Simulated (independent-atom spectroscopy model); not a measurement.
Calculated for a thin film: kinematic factor at the mean atomic weight, Rutherford cross section in the laboratory frame with L'Ecuyer screening, area = atoms × cross section. Energy loss, isotope splitting and nuclear resonances are left out, resolution is ideal, and atoms about as light as the ion give no peak. Conditions: 1.5 MeV ⁴He ions, scattering angle 120°.

Question: Which composition gives this spectrum?

```
energy (keV)  relative intensity
        1222                19.9
        1271                26.0
        1386               100.0
```

In this model the signal per atom, relative to the largest, is 0.199 for the peak at 1222, 0.260 for the peak at 1271, 1.00 for the peak at 1386.

A. EuNiGe₃
B. EuNiGe₂
C. EuNiGe
D. EuNi₂Ge₂

Answer: C. Assignments: 1222 Ni, 1271 Ge, 1386 Eu. Intensity over signal per atom gives Ni 19.9/0.199 ≈ 100, Ge 26.0/0.260 ≈ 100, Eu 100.0/1.00 ≈ 100, in the ratio 1 : 1 : 1.
